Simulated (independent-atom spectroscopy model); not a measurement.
Calculated for a thin film: kinematic factor at the mean atomic weight, Rutherford cross section in the laboratory frame with L'Ecuyer screening, area = atoms × cross section. Energy loss, isotope splitting and nuclear resonances are left out, resolution is ideal, and atoms about as light as the ion give no peak. Conditions: 2 MeV ⁴He ions, scattering angle 160°.

Question: Which composition gives this spectrum?

| energy (keV) | relative intensity |
| --- | --- |
| 1288 | 28.3 |
| 1668 | 22.7 |
| 1779 | 100.0 |
| 1814 | 69.7 |

In this model the signal per atom, relative to the largest, is 0.0676 for the peak at 1288, 0.325 for the peak at 1668, 0.717 for the peak at 1779, 1.00 for the peak at 1814.

A. CsRb₂TbCl₆
B. Cs₂Rb₃Tb₂Cl₄
C. Cs₂RbTbCl₆
D. Cs₂Rb₃Tb₂Cl₈

Answer: C. Assignments: 1288 Cl, 1668 Rb, 1779 Cs, 1814 Tb. Intensity over signal per atom gives Cl 28.3/0.0676 ≈ 420, Rb 22.7/0.325 ≈ 70, Cs 100.0/0.717 ≈ 140, Tb 69.7/1.00 ≈ 70, in the ratio 6 : 1 : 2 : 1.
